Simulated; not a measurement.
# SrYbSeS with kpoints.mp_grid.grid, crystal.symmetry changed

All numbers are calculated (PBE+U (Yb 6 eV), no spin polarisation, no spin-orbit coupling; PAW set soft_2, 420 eV, k-mesh 9×9×9), not measured. These are the settings of the reference run.

Cell:

```xyz
4
Lattice="2.1225 1.2254 6.9482 -2.1225 1.2254 6.9482 0.0000 -2.4508 6.9482" Properties=species:S:1:pos:R:3 pbc="T T T"
Yb    0.0000    0.0000    0.0612
S     0.0000    0.0000   15.5444
Se    0.0000    0.0000    5.3028
Sr    0.0000    0.0000   10.3586
```

The reference run of this cell is solved again as a single point with these keys changed:

| key | reference run | changed run |
| --- | --- | --- |
| kpoints.mp_grid.grid | [9, 9, 9] | [6, 6, 6] |
| crystal.symmetry | not typed | {detect: false} |

How does the changed run end?



```
                                    quantity  reference run  changed run
energy, changed less reference (meV an atom)              0          0.2
                              pressure (GPa)            0.0          0.0
                        largest force (eV/Å)           0.01         0.01
                        gap on the mesh (eV)           1.57         1.53
```

The results hardly move, so these settings together matter little here. It took 11 iterations. A gap taken on a mesh is an upper bound, since the band edges can lie between its points.

Caveats: a single point, atoms not relaxed again; semilocal functionals make gaps too small and can close them.

Time and hardware: of two timed runs behind this (inputs of 4 atoms), the shorter needed 11 s of wall time and the longer 35 s, on 8 threads of Arm Neoverse V2. Among them: PBE+U cell relaxation, 35 s. Launch command: `dft run input.yaml --threads 8 --pin off --max-ram 14336MiB --backend cpu --events-out ev --progress --plain --runs-dir out`. The hosts were shared with other jobs. The program was a development build.
